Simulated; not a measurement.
Settings compared: KBiH2

The input file (plane waves):

```yaml
crystal:
  lattice:
    - [1.781801, 3.122725, 0.075607]
    - [-1.93186, 3.209361, 0.036524]
    - [0.119721, -1.995237, 6.732016]
  atoms:
    - { symbol: Bi, position: [0.041496, 0.95262, 0.00164] }
    - { symbol: K, position: [0.428539, 0.526533, 0.492974] }
    - { symbol: H, position: [0.764752, 0.701264, 0.21305] }
    - { symbol: H, position: [0.319893, 0.262193, 0.777835] }
kpoints:
  mp_grid: { grid: [6, 6, 3], shift: [0.5, 0.0, 0.5] }
magnetization:
  spin_polarized: true
scf:
  occupations: { method: fermi_dirac, width: 0.065 }
hamiltonian:
  pseudopotentials: { kind: paw }
  xc: pbe
basis:
  ecutwfc: 420
total_charge: 1.0
output:
  forces: true
  stress: true
  eigenvalues: true
  write_density: true
  write_potential: true
  elf: true
  volumetric_format: npy
```

Run with:

```bash
dft run input.yaml --threads 1 --pin off --max-ram 2560MiB --backend cpu --events-out ev --progress --plain --runs-dir out
```

Origin of the cell: a cell with some sites substituted, so it need not be a known compound.

Output of this run (shortened):

```
Pseudopotentials: kind: paw
Pseudopotential: Bi, paw, valence charge 15, recommended cutoff 420 eV (normal), Bi.paw
Pseudopotential: K, paw, valence charge 9, recommended cutoff 420 eV (normal), K.paw
Pseudopotential: H, paw, valence charge 1, recommended cutoff 420 eV (normal), H.paw
Functional definition: PBE
  exchange = pbe_x(kappa = kappa, mu = beta*pi^2/3)
  correlation = pbe_c(beta = beta)
Crystal: 4 atoms, lattice volume = 79.515 Å³
Basis set: ecut = 420 eV, 1555 PW (Γ), exchange–correlation on 50×54×96 points (8 copies of the dense FFT grid, shifted against one another)
Bands: 17, of which v1, the nominal top of the filled ones, is band 13 counted from 1 (12 counted from 0)
Symmetry: 1 space group operations
Space group: P1 (ITA 1), of the structure as read, at distance tolerance 4.3e-5 Å
[… 7 lines left out …]
Initial density: superposition of atomic densities (chi_scale 0.1, normalization cell, long waves kept (reshape's long-wave potential 0.05 eV rms))
Functional: x = pbe(κ = 0.804, μ = 0.219515), c = pbe(β = 0.066725)
SCF iter   1: F=—  HF=-13973.178785 eV  Δρ=3.15e-2  dr2=5.38e0  dr2_m=0.00e0  M=0.000 μB ∫|m|=0.000 μB
SCF iter   2: F=—  HF=-13970.660762 eV  Δρ=1.83e-2  dr2=7.69e-1  dr2_m=9.22e-2  M=1.293 μB ∫|m|=1.293 μB
SCF iter   3: F=—  HF=-13971.327048 eV  Δρ=1.71e-2  dr2=7.77e-1  dr2_m=5.25e-2  M=0.290 μB ∫|m|=0.300 μB  defer=1
SCF iter   4: F=—  HF=-13971.229094 eV  Δρ=1.23e-2  dr2=4.28e-1  dr2_m=3.07e-2  M=0.236 μB ∫|m|=0.245 μB  defer=6
SCF iter   5: F=—  HF=-13971.157237 eV  Δρ=2.47e-3  dr2=2.00e-2  dr2_m=5.04e-4  M=0.074 μB ∫|m|=0.076 μB  defer=6
[… 2 lines left out …]
SCF iter   8: F=—  HF=-13971.168200 eV  Δρ=6.91e-5  dr2=3.17e-5  dr2_m=0.00e0  M=0.000 μB ∫|m|=0.000 μB  defer=5
SCF iter   9: F=—  HF=-13971.168221 eV  Δρ=2.17e-5  dr2=6.26e-6  dr2_m=0.00e0  M=0.000 μB ∫|m|=0.000 μB  defer=5
SCF iter  10: F=—  HF=-13971.168221 eV  Δρ=9.89e-6  dr2=1.68e-6  dr2_m=0.00e0  M=0.000 μB ∫|m|=0.000 μB  defer=5
SCF iter  11: F=—  HF=-13971.168220 eV  Δρ=3.66e-6  dr2=2.02e-7  dr2_m=0.00e0  M=0.000 μB ∫|m|=0.000 μB  defer=5
SCF iter  12: F=-13971.168220 eV  HF=-13971.168220 eV  Δρ=1.42e-6  dr2=1.87e-8  dr2_m=0.00e0  M=0.000 μB ∫|m|=0.000 μB
SCF 1 converged in 12 iterations: F = -13971.168220 eV  dr2 = 1.87e-8
SCF converged after 12 iterations
Magnetization: 0.0000 μB (12.5000 up, 12.5000 down)
Absolute magnetization: 0.0000 μB (∫|ρ↑−ρ↓|)
Spin contamination: 0.0000 ħ² per cell (⟨S²⟩ above its minimum at these occupations)
Per-site moments (μB) at R_I (Å): [(0.0, 1.037048), (0.0, 1.076947), (0.0, 1.037048), (0.0, 1.038935)]
Free energy (F): -13971.168220 eV
Harris-Foulkes:  -13971.168220 eV  (|F-HF|=1.08e-8)
Internal energy: -13971.148068 eV  (E = F + TS)
E sigma→0 (E₀):  -13971.158144 eV
Entropy (-TS):   -0.020152 eV (-5.038 meV/atom)
Fermi energy:    6.065406 eV
--- Per-component energies (eV) ---
  E_band       = -249.782308
  E_kinetic    = 568.859104
  E_local      = -2285.816836  (includes V_loc(G=0)·N_el)
  E_nonlocal   = 574.255173
  E_hartree    = 764.160353
  E_xc         = -295.241874
  E_vxc        = -320.168427  (∫ρ·V_xc dr)
  E_paw        = -11444.678130  (= ΣΔE_a)
  E_vpaw       = -315.228426  (= ΣTr[D̂ρ^β])
  E_aug_tail   = -0.002356  (compensation charges beyond the density's cutoff)
  E_ewald      = -1852.683503
  E_smearing   = -0.020152  (= −TS)
  E_deformation_potential = 12.248713  (in the stress; not in F)
  Σ components = -13971.168220   (vs F -13971.168220, Δ=0.00e0)
--- Forces (eV/Å), atoms counted from 1 ---
  atom   1  Bi     0.052948    -0.132234    -0.168667
  atom   2  K      0.133378     0.135015     0.060907
  atom   3  H     -0.076291     0.005516    -0.793510
  atom   4  H     -0.110026    -0.008293     0.901263
  max |Σ_I F_I| component: 8.78e-6 eV/Å
--- Stress (GPa, compression-positive) ---
        3.711777       0.764360       0.487974
        0.764360       4.353948      -0.752931
        0.487974      -0.752931       2.113998
  P = ⅓ Tr σ = 3.3932 GPa (33.932 kbar)
```

The same input was run again with these changes:

1. `kpoints.mp_grid.shift` [0.5, 0.0, 0.5] → [0.5, 0.5, 0.5]
2. `basis.xc_grid` default → 2; `scf.mixing.preconditioner` default → resta
3. `crystal.symmetry` default → { detect: false }
4. `basis.ecutwfc` 420 → "120 eV"; `scf.max_iter` default → 75

```json
{"run": "base", "end": "converged", "SCF iterations": "12", "P (GPa)": "–", "max force component (eV/Å)": "0.901", "moment (μB)": "0.00", "ΔE(σ→0) (meV/atom)": "0"}
{"run": "1", "end": "converged", "SCF iterations": "12", "P (GPa)": "–", "max force component (eV/Å)": "0.927", "moment (μB)": "0.00", "ΔE(σ→0) (meV/atom)": "-1.36"}
{"run": "2", "end": "converged", "SCF iterations": "12", "P (GPa)": "–", "max force component (eV/Å)": "0.901", "moment (μB)": "0.00", "ΔE(σ→0) (meV/atom)": "0.00"}
{"run": "3", "end": "converged", "SCF iterations": "12", "P (GPa)": "–", "max force component (eV/Å)": "0.901", "moment (μB)": "0.00", "ΔE(σ→0) (meV/atom)": "0.00"}
{"run": "4", "end": "converged", "SCF iterations": "17", "P (GPa)": "–", "max force component (eV/Å)": "1.484", "moment (μB)": "0.00", "ΔE(σ→0) (meV/atom)": "55031.46"}
```

Energies are compared only where functional, datasets, charge and starting cell are the same.

Not properties of the system: run 4 (a cutoff far too low).

Caveats of the base run: charged cell with a uniform background, whose pressure depends on convention; no moments, though an odd count or open d shells may carry them; no spin-orbit coupling, though heavy elements are present; spin is on but no moment was typed; the k mesh is coarse if the cell is a metal.

Run 4: the cutoff lies below the datasets' advice.

The base run took 14 s on 1 thread of Intel(R) Xeon(R) Platinum 8259CL CPU @ 2.50GHz (Skylake/Cascade Lake), with other jobs on the host, peak memory 0.5 GiB, from the program's own first density.
